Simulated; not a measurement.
**The W–S–F system**

The calculation used DFT PBE, scalar-relativistic, plane waves, PAW. Settings: cutoff 420 eV, Γ-centred meshes spaced at most about 0.3 Å⁻¹, and about 0.25 Å⁻¹ or finer for metals (2π included), Gaussian smearing. Spin is collinear in cells that carry moments; the others ran without spin or lost their moments.

The zero of energy is the elements' standard structures at the same level (F₂ as a molecule); no fitted shifts are applied.

Temperature and zero-point effects are left out. No dispersion correction is applied, so the spacing and binding between layers, chains or molecules are poorly described (W2S3 R-3m, WS2 P6_3/mmc, WS3 P6_3, WF2 P-3m1, WF4 P-1 and others). These runs have no spin–orbit coupling, which can matter for W. Kohn–Sham gaps at this level usually fall short of measured ones. In W2F3 P6/mmm an odd number of electrons in the primitive cell allows no gap without spin; a larger cell or a magnetic state could open one. A magnetic state wasn't ruled out in cells without spin, among them W3F Pm-3n, W3F2 R-3c, WF Cmcm, W2F3 P6/mmm, WF2 P-3m1 and others. The reference form of S is held partly by dispersion forces, which this level lacks. Another magnetic order may lie lower.

Database cells and invented structures were relaxed alike (other known phases may be missing); the table has the lowest at each composition. Compounds that the Crystallography Open Database lists and that weren't computed: WSF4. The Crystallography Open Database lists cells of SF6 in space groups or compositions that no row was matched to. With those missing, distances from the hull are lower bounds, and a phase on this hull needn't be on the true one. Materials Project cells can be hypothetical. The lowest database cell of S (-0.001) lies slightly below the reference, and the hull starts from that value.

```
phase    lowest structure                                          reached from  V (Å³/atom)  ΔE_f (eV/atom)  above hull (eV/atom, at least)  gap on mesh (eV)  sum of site moments (μB/atom)
  W3S  P6_3/mmc (No. 194)                                 Na3As type (P6_3/mmc)         15.8           0.736                           1.048              0.00                              -
  W2S  P6_3/mmc (No. 194)                        2H molybdenite type (P6_3/mmc)         15.0          -0.098                           0.319              0.00                              -
 W3S2      R-3m (No. 166)                               tetradymite type (R-3m)         16.6           0.231                           0.731              0.00                              -
   WS       R3m (No. 160)    a relaxed cell, shaken at random and relaxed again         16.1          -0.213                           0.412              0.00                              -
 W2S3      R-3m (No. 166)                               tetradymite type (R-3m)         19.0          -0.319                           0.430              0.00                              -
  WS2  P6_3/mmc (No. 194)                              a Materials Project cell         21.8          -0.833                           0.000              1.63                              -
  WS3      P6_3 (No. 173)    a relaxed cell, shaken at random and relaxed again         31.1          -0.372                           0.253              0.82                              -
  W3F     Pm-3n (No. 223)                                      A15 type (Pm-3n)         15.1           0.777                           1.571              0.00                              -
 W3F2      R-3c (No. 167)                             anti-corundum type (R-3c)         14.6           0.191                           1.462              0.00                              -
   WF       Cmcm (No. 63)                     random cell with space group Cmcm         13.2          -0.774                           0.815              0.00                              -
 W2F3    P6/mmm (No. 191)  A-type sesquioxide type (P-3m1), changed on relaxing         14.4          -0.917                           0.990              0.00                              -
  WF2     P-3m1 (No. 164)                                a known structure type         14.2          -1.215                           0.903              0.00                              -
  WF3  P6_3/mmc (No. 194)                            anti-Na3As type (P6_3/mmc)         11.6          -1.338                           1.045              0.00                           0.39
  WF4         P-1 (No. 2)    a relaxed cell, shaken at random and relaxed again         16.8          -2.342                           0.200              1.35                              -
  WF5         P-1 (No. 2)                   a cell proposed by chemical analogy         18.7          -2.564                           0.084              1.16                              -
  WF6       Pnma (No. 62)                              a Materials Project cell         19.6          -2.724                           0.000              5.17                              -
  SF6     Im-3m (No. 229)                              a Materials Project cell         17.6          -1.750                           0.000              6.05                              -
 WS2F       Cmcm (No. 63)                                   EuIn2Au type (Cmcm)         29.5          -1.029                           0.285              0.00                              -
```

On the hull of the phases computed: WS2, WF6, SF6. The deepest is WF6 at -2.724 eV/atom.

WF5 in this cell would release 84 meV/atom by parting into 2.8 % W + 97.2 % WF6 (shares of atoms). WF4 in this cell would release 200 meV/atom by parting into 6.7 % W + 93.3 % WF6 (shares of atoms). WS3 in this cell would release 253 meV/atom by parting into 25.0 % S + 75.0 % WS2 (shares of atoms). Some types were kept out of the candidates beforehand, so the set may lack a known form.
